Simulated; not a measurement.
# PaSb (antiNiAs structure)

Computed with an electronic-structure code (plane waves, PAW, 420 eV cutoff): PBEsol, scalar-relativistic, collinear spin, Γ-centred 10×10×4 mesh, 0.05 eV Gaussian smearing; PAW files: the program's generated set soft_2.

```
Pa Sb
1.0
     4.03069    0.00000    0.00000
    -2.01534    3.49068    0.00000
     0.00000    0.00000    7.87414
Pa Sb
2 2
Direct
  0.33333 0.66667 0.25000
  0.66667 0.33333 0.75000
  0.00000 0.00000 0.00000
  0.00000 0.00000 0.50000
```

This is a trial structure: such lanthanide and actinide compounds mostly take the rock-salt structure.

Magnetic state: non-magnetic, site spin moments none.

The run above is the reference. The same cell was run again with other input settings; several of them aren't fit for production, so the rows show the settings' effect and aren't properties of the material.

```tsv
keys changed	outcome	ΔE (meV/atom)	P (GPa)	gap on the mesh (eV)	cell moment (μB)	largest force component (eV/Å)	SCF iterations	rough core-seconds	new warnings
none (reference)	converged	0.0	0.0	metal	0.00	0.000	–	–	–
scf.mixing.algorithm: "msr1"; scf.mixing.beta: 0.5; scf.mixing.ndim: 2	converged	0.0	0.0	metal	0.00	0.000	15	50	–
scf.eigensolver.kind: "davidson"; basis.precision: "f64"	converged	0.0	0.0	metal	0.00	0.000	12	50	–
```

ΔE is the energy with the smearing extrapolated to zero. It is left out where the change alters the Hamiltonian or the spin treatment. The varied runs start from atomic densities (corrected by the program's trained start where that serves), with the default search for lower states unless a row changes it.

Question: What happens with these changes: kpoints.mp_grid.grid: [10, 10, 4] → [3, 3, 1]?

Answer: outcome converged, ΔE (meV/atom) 96.5, P (GPa) 1.8, gap on the mesh (eV) metal, cell moment (μB) 2.44, largest force component (eV/Å) 0.000, SCF iterations 10, rough core-seconds 5.

Of the reference: Scalar-relativistic only: spin–orbit splittings of the heavy atoms' levels are missing. The run wasn't fully tested for a lower electronic state. The starting moments died out; a magnetic state reached from other starts isn't excluded.

Hardware for the timed runs behind this: 4 threads of Arm Neoverse V1. The hosts were shared with other jobs. The program was a development build.
